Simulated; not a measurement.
This cell of FeCo (CsCl type) is off equilibrium:

```xyz
2
Lattice="2.8450 0.0000 0.0000 0.0000 2.8450 0.0000 0.0000 0.0000 2.8450" Properties=species:S:1:pos:R:3 pbc="T T T"
Fe     0.0000     0.0000     0.0000
Co     1.3093     1.3093     1.3093
```

Level of theory: PBE (plane waves to 420 eV, PAW, scalar-relativistic). k mesh 13×13×13 (Γ-centred), Fermi-Dirac smearing 0.05 eV. Energies are smeared free energies. Stress and pressure are positive under compression. With partly filled bands, energies and forces of such displacements shift with the k mesh and the smearing. FeCo was relaxed with its symmetry unable to fall. Relaxed FeCo ends ferromagnetic. The PAW data are the program's earlier set. The magnetic order is the one the run started from; other orders were not tried.

Problem. What forces act on the atoms (eV/Å, Cartesian)?

Solution. 
```tsv
atom	Fx	Fy	Fz
Fe1	-0.787	-0.787	-0.787
Co2	0.787	0.787	0.787
```

Problem. Give the stress tensor in GPa and the pressure.

Solution. 
```
    2.3      1.4      1.4
    1.4      2.3      1.4
    1.4      1.4      2.3
```
The pressure, a third of the trace, is 2.3 GPa.

Problem. In it atom 2 sits (-0.113, -0.113, -0.113) Å away from its relaxed site. What is its energy relative to the relaxed cell?

Solution. 127 meV/cell.

(A displaced cell: forces are minus the slopes of the energy, force constants its curvatures, and phonons follow from these.)
